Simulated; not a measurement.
## What DFT gives for Fe2As

```yaml
crystal:
  lattice:
    - [0.00000, 3.56531, 3.56531]
    - [3.56531, 0.00000, 3.56531]
    - [3.56531, 3.56531, 0.00000]
  atoms:
    - { symbol: As, position: [0.00000, 0.00000, 0.00000] }
    - { symbol: As, position: [0.25000, 0.25000, 0.25000] }
    - { symbol: Fe, position: [0.62500, 0.62500, 0.62500] }
    - { symbol: Fe, position: [0.12500, 0.62500, 0.62500] }
    - { symbol: Fe, position: [0.62500, 0.62500, 0.12500] }
    - { symbol: Fe, position: [0.62500, 0.12500, 0.62500] }
```

The numbers come from plane-wave PAW DFT: r2SCAN, no spin polarisation, 500 eV, 8×8×8 Γ-centred k points, fermi-dirac occupations (width 0.104 eV). Nothing was relaxed.

(1) What do density and ELF say about some of the short contacts?

(2) What happens at the Fermi level?

(3) Is it stable against the elements?

(4) Which element gives electrons and which takes them?

(5) What does the stress say?

Origin: a known structure type with other elements, at an estimated volume, so it need not be a known compound. Caveats: no spin polarisation, so a magnetic state may lie lower; atoms or cell far from equilibrium.

Results:

(1) Fe–Fe at 2.52 Å: least valence density 0.34 e/Å³ and ELF 0.32 there. As–Fe at 2.96 Å: least valence density 0.19 e/Å³ and ELF 0.28 there. As–As at 3.09 Å: least valence density 0.15 e/Å³ and ELF 0.15 there. Both are smooth PAW fields, read partly inside the augmentation spheres.

(2) It is a metal, with about 18 states/eV a cell as the mean within 0.25 eV of the Fermi level, mostly Fe d (94 %).

(3) 1.32 eV an atom against the elements' usual phases (free molecules for gases, crystals otherwise, with no correction for O₂ or N₂), so at this geometry it isn't bound against them. Relaxing would lower it.

(4) Bader charges in e: Fe +0.10, As -0.20. In the mean Fe gives up most and As takes most.

(5) The pressure is -25.7 GPa (compression positive), so with the atoms held at these fractions the cell would first shrink.

Run time: the run behind this (6 atoms in its input) took 69 s on one thread (processor not recorded). The program was a development build.
